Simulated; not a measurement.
The relaxed structure here is a generated cell of Ge: the first start was made by placing the elements on the sites of a structure type, and the end was not matched to a known phase here, so it may be hypothetical. Known forms of Ge include space group No. 227.

A relaxed structure of Ge. Space group Pm-3m (No. 221), AFLOW prototype A_cP1_221_a (A_h). All values below come from PBE (plane waves to 420 eV, PAW, scalar-relativistic).

```xyz
1
Lattice="2.7122 0.0000 0.0000 0.0000 2.7122 0.0000 0.0000 0.0000 2.7122" Properties=species:S:1:pos:R:3 pbc="T T T"
Ge     1.3561     1.3561     1.3561
```

For Ge, the volume per atom comes out as 19.95 Å³, the band gap is zero (metallic) and the density of states at the Fermi level is about 0.54 states/eV/atom (0.05 eV Fermi–Dirac broadening, 17×17×17 k-mesh). The shortest distances is Ge–Ge 2.71 Å and the k-mesh is 17×17×17.

No spin polarisation in the result.

The run could not lose the symmetry of its start: the end is stationary, and may be a saddle point rather than a minimum.
